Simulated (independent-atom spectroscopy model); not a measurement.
# X-ray fluorescence of PdSe₂O₅

Material: PdSe₂O₅, density 4.931 g/cm³ (from a cell in the Crystallography Open Database). Simulated primary fluorescence of a thick homogeneous sample (Sherman equation, xraylib cascade cross sections); no secondary enhancement or detector response. Only a fixed set of main lines is modelled (Kα, Kβ; from Sc Lℓ, Lη, Lα, Lβ1-4,6,15, Lγ1-3; from Gd Mα and Mβ, which are rough), and Siegbahn partners within 80 eV are merged at their weighted mean. Lines under 1 keV or 0.3 % are left out.

Conditions: 8.048 keV photons, incidence 60°, take-off 40° from the surface.

```
energy (keV)  assignment  relative intensity  depth (μm)
       1.204       Se Lℓ                0.32        0.48
       1.379    Se Lα1,2                 9.9        0.66
       1.419      Se Lβ1                 5.0        0.70
       1.490    Se Lβ3,4                0.68        0.35
       2.503       Pd Lℓ                 2.8         1.1
       2.660       Pd Lη                 1.1         1.3
       2.838    Pd Lα1,2               100.0         1.5
       2.990      Pd Lβ1                46.6         1.7
       3.062    Pd Lβ3,4                14.4         1.7
       3.087      Pd Lβ6                0.84         1.8
       3.172   Pd Lβ2,15                10.5         1.9
       3.329      Pd Lγ1                 3.5         1.5
       3.553    Pd Lγ2,3                 2.1         1.5
```

The depth is the 1/e sampling depth of each line in this geometry.

No peak is listed for O: its lines are not excited, lie outside the range or fall under the cut.
